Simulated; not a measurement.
How far is this Ge₄Pd from the hull?

All numbers below come from an electronic-structure code, DFT PBE, scalar-relativistic, plane waves, PAW. All cells share a 420 eV cutoff and Γ-centred k meshes spaced at most about 0.3 Å⁻¹ (about 0.25 or finer for metals, 2π included). No spin polarisation.

The zero of energy is the elements' standard structures at the same level; no fitted shifts are applied.

Temperature and zero-point effects are left out.

The competitors are the elements and 5 reference phases of this chemical system (from databases or known types: Ge8Pd21, GePd, GePd2, GePd3, GePd5), relaxed at the same level; other known phases may be missing.

The candidate was reached from: OsCl4 type (Cmmm).

```cif
data_structure
_symmetry_space_group_name_H-M 'Cmmm'
_symmetry_Int_Tables_number 65
_cell_length_a 7.8244
_cell_length_b 8.2090
_cell_length_c 2.9943
_cell_angle_alpha 90.000
_cell_angle_beta 90.000
_cell_angle_gamma 90.000
_cell_volume 192.33
loop_
_atom_site_label
_atom_site_type_symbol
_atom_site_symmetry_multiplicity
_atom_site_Wyckoff_symbol
_atom_site_fract_x
_atom_site_fract_y
_atom_site_fract_z
_atom_site_occupancy
Ge1 Ge 4 h 0.72567 0.00000 0.50000 1
Ge2 Ge 4 i 0.50000 0.80939 0.00000 1
Pd1 Pd 2 a 0.00000 0.00000 0.00000 1
```

The lowest competing mixture at this composition:

```
phase    space group             source  share of atoms  ΔE_f (eV/atom)
   Ge              -            element          0.6000         -0.0032
 GePd  Pnma (No. 62)  Materials Project          0.4000          -0.456
```

The lowest database cell of Ge (-0.0032) lies slightly below the reference, hence the non-zero entry.

Question: What are the hull's energy here, the candidate's formation energy and its margin?

Answer: The hull lies at -0.184 eV/atom, the weighted sum of the last column. The candidate has 0.031 eV/atom, which is 0.21 eV/atom above it. The candidate matches no cell in the subsets of the Crystallography Open Database and the Materials Project at hand. A phase this far over the hull is unlikely to be made.
